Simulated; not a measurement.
Input:

Input:
```yaml
crystal:
  lattice:
    - [4.3845550853, 0.0, 0.0]
    - [0.0, 2.7222434201, 0.0]
    - [0.0, 0.0, 4.7737437098]
  atoms:
    - { symbol: Mo, position: [0.75, 0.0, 0.1710568804] }
    - { symbol: Mo, position: [0.25, 0.0, 0.8289431196] }
    - { symbol: Rh, position: [0.75, 0.5, 0.673591378] }
    - { symbol: Rh, position: [0.25, 0.5, 0.326408622] }
kpoints:
  mp_grid: { grid: [9, 15, 9] }
  band_path:
    path:
      - [[0.0, 0.0, 0.0], [0.5, 0.0, 0.0], [0.5, 0.5, 0.0], [0.0, 0.5, 0.0], [0.0, 0.0, 0.0], [0.0, 0.0, 0.5], [0.5, 0.0, 0.5], [0.5, 0.5, 0.5], [0.0, 0.5, 0.5], [0.0, 0.0, 0.5]]  # Γ-X-S-Y-Γ-Z-U-R-T-Z
      - [[0.5, 0.0, 0.0], [0.5, 0.0, 0.5]]  # X-U
      - [[0.0, 0.5, 0.0], [0.0, 0.5, 0.5]]  # Y-T
      - [[0.5, 0.5, 0.0], [0.5, 0.5, 0.5]]  # S-R
    npoints: 9
basis: { xc_grid: 2 }
hamiltonian:
  xc: pbesol
  pseudopotentials: { kind: paw }
scf:
  n_extra_bands: 8
  convergence: { dr2_threshold: 0.0000000001 }
  occupations: { method: gaussian, width: 0.1 }
checkpoint: { write: metal.run }
output:
  forces: true
  stress: true
  eigenvalues: true
  cutoff_correction: 700 eV
  dos:
    e_range: [-15.0, 12.0]
    de: 0.05
    nscf_kmesh: { grid: [14, 23, 13] }
    projected: { site_lists: { cell: [Mo, Rh] } }
```

Output (shortened):

```
Pseudopotential: Mo, paw, valence charge 14
Pseudopotential: Rh, paw, valence charge 17
Functional definition: PBEsol
Crystal: 4 atoms, lattice volume = 56.979 Å³
Basis set: ecut = 420 eV, 1121 PW (Γ), exchange–correlation on 60×40×64 points (8 copies of the dense FFT grid, shifted against one another)
Bands: 39, of which v1, the nominal top of the filled ones, is band 31 counted from 1 (30 counted from 0)
Symmetry: 8 space group operations
Space group: Pmma (ITA 51), of the structure as read, at distance tolerance 3.8e-5 Å
k-points: 200 of 1215
SCF iter   1: F=—  HF=-22473.323959 eV  |F-HF|=—  |Δ(HF+E_count)|=         —  Δρ=1.33e-2  dr2=9.61e-2  ethr=1.77e-3  ⟨swp⟩=5.6  Hψ=27759  notcnv=0  defer=1
preconditioner: auto → Kerker (q_TF=auto, 2.767 Å⁻¹)
SCF iter   2: F=—  HF=-22473.316305 eV  |F-HF|=—  |Δ(HF+E_count)|=   7.65e-3  Δρ=6.14e-3  dr2=1.91e-2  ethr=1.55e-4  ⟨swp⟩=1.0  Hψ=9400  notcnv=0  defer=2
SCF iter   3: F=—  HF=-22473.314237 eV  |F-HF|=—  |Δ(HF+E_count)|=   2.07e-3  Δρ=9.92e-4  dr2=2.68e-4  ethr=3.08e-5  ⟨swp⟩=2.3  Hψ=9578  notcnv=0  defer=2
SCF iter   4: F=—  HF=-22473.314238 eV  |F-HF|=—  |Δ(HF+E_count)|=   1.42e-6  Δρ=1.31e-4  dr2=1.22e-5  ethr=4.32e-7  ⟨swp⟩=2.4  Hψ=12559  notcnv=0  defer=2
SCF iter   5: F=—  HF=-22473.314227 eV  |F-HF|=—  |Δ(HF+E_count)|=   1.10e-5  Δρ=3.50e-5  dr2=5.58e-7  ethr=1.97e-8  ⟨swp⟩=2.3  Hψ=12300  notcnv=0  defer=2
SCF iter   6: F=—  HF=-22473.314227 eV  |F-HF|=—  |Δ(HF+E_count)|=   4.09e-7  Δρ=5.93e-6  dr2=1.90e-8  ethr=9.00e-10  ⟨swp⟩=2.3  Hψ=12812  notcnv=0  defer=2
SCF iter   7: F=—  HF=-22473.314227 eV  |F-HF|=—  |Δ(HF+E_count)|=   3.57e-9  Δρ=1.99e-6  dr2=1.76e-9  ethr=3.07e-11  ⟨swp⟩=2.0  Hψ=10293  notcnv=0  defer=2
SCF iter   8: F=—  HF=-22473.314227 eV  |F-HF|=—  |Δ(HF+E_count)|=  3.93e-10  Δρ=5.94e-7  dr2=1.17e-10  ethr=2.83e-12  ⟨swp⟩=2.0  Hψ=11994  notcnv=0  defer=2
SCF iter   9: F=-22473.314227 eV  HF=-22473.314227 eV  |F-HF|=3.64e-12  |Δ(HF+E_count)|=  7.28e-12  Δρ=9.20e-8  dr2=5.77e-12  ethr=1.00e-12  ⟨swp⟩=7.4  Hψ=25677  notcnv=0
SCF 1 converged in 9 iterations: F = -22473.314227 eV  dr2 = 5.77e-12
NSCF: frozen V_eff on 112 k-points
NSCF: frozen V_eff on 672 k-points
SCF converged after 9 iterations
Free energy (F): -22473.314227 eV
Harris-Foulkes:  -22473.314227 eV  (|F-HF|=3.64e-12)
Internal energy: -22473.302291 eV  (E = F + TS)
E sigma→0 (E₀):  -22473.308259 eV
Entropy (-TS):   -0.011937 eV (-2.984 meV/atom)
Estimated correction to a cutoff of 700 eV: -0.005688 eV
Fermi energy:    22.118295 eV
--- Per-component energies (eV) ---
  E_band       = -249.869480
  E_kinetic    = 2032.609759
  E_local      = -4731.378752  (includes V_loc(G=0)·N_el)
  E_nonlocal   = 1000.066772
  E_hartree    = 1648.805451
  E_xc         = -808.280093
  E_vxc        = -1015.882197  (∫ρ·V_xc dr)
  E_paw        = -13334.759884  (= ΣΔE_a)
  E_vpaw       = -832.897702  (= ΣTr[D̂ρ^β])
  E_aug_tail   = 0.001720  (compensation charges beyond the density's cutoff)
  E_ewald      = -8281.338259
  E_core_change = 0.970998  (= ΣΔE_core)
  E_smearing   = -0.011937  (= −TS)
  E_closure    =  0.000000  (closes the sum)
  Σ components = -22473.314227   (vs F -22473.314227, Δ=0.00e0)
  [band-id]    e_kinetic+e_local+e_nonlocal+2·e_hartree+e_vxc+e_vpaw+e_augmentation_tail = -249.869500   (vs E_band -249.869480, Δ=-1.95e-5)
--- Forces (eV/Å), atoms counted from 1 ---
  atom   1  Mo     0.00000000     0.00000000    -0.00085664
  atom   2  Mo     0.00000000     0.00000000     0.00085664
  atom   3  Rh     0.00000000     0.00000000     0.00096328
  atom   4  Rh     0.00000000     0.00000000    -0.00096328
  max |Σ_I F_I| component: 0.00e0 eV/Å
--- Stress (GPa, compression-positive) ---
       -0.000160       0.000000       0.000000
        0.000000       0.000054       0.000000
        0.000000       0.000000       0.004413
  P = ⅓ Tr σ = 0.0014 GPa (0.014 kbar)
--- Band table (eV; the first three rows and the last of 200) ---
  k-point 0: bands = ["-56.4543", "-56.4245", "-38.6546", "-38.5411", "-24.4899", "-24.4195", "-24.3185", "-24.2911", "-24.1856", "-24.1560", "-12.9792", "-12.8758", "-12.5905", "-12.4042", "-12.2422", "-12.1584", "14.5777", "16.3871", "16.4404", "16.9541", …
  k-point 1: bands = ["-56.4543", "-56.4245", "-38.6547", "-38.5413", "-24.4893", "-24.4181", "-24.3177", "-24.2917", "-24.1855", "-24.1561", "-12.9790", "-12.8771", "-12.5957", "-12.4045", "-12.2426", "-12.1584", "14.6918", "16.4625", "16.4960", "17.0376", …
  k-point 2: bands = ["-56.4542", "-56.4246", "-38.6551", "-38.5415", "-24.4880", "-24.4146", "-24.3157", "-24.2930", "-24.1850", "-24.1565", "-12.9787", "-12.8800", "-12.6089", "-12.4054", "-12.2438", "-12.1584", "15.0206", "16.6021", "16.7100", "17.1364", …
  k-point 199: bands = ["-56.4093", "-56.4044", "-38.4919", "-38.4729", "-24.5252", "-24.5180", "-24.4343", "-24.4223", "-24.2544", "-24.2488", "-13.1590", "-13.1389", "-12.8611", "-12.8434", "-12.3836", "-12.3502", "16.3700", "16.4788", "16.6527", "16.7070", …
```

Cost: very roughly 110 core-seconds on shared cores.

The first step of the workflow began from a Materials Project structure, measured or hypothetical; the Crystallography Open Database copy checked does not list it. With Mo and Rh taken as one species the cell has the higher symmetry P6_3/mmc, so it may be an ordered model of a mixed-site phase. Whether it is the stable phase at ambient conditions was not checked. The PBEsol relaxation kept the symmetry of its start; of distortions, only those at the zone centre were tested. The run is not spin-polarised. Spin–orbit coupling is left out wherever it is not named.

Potentials: the later of the program's two PAW sets.

The program is a plane-wave DFT code.
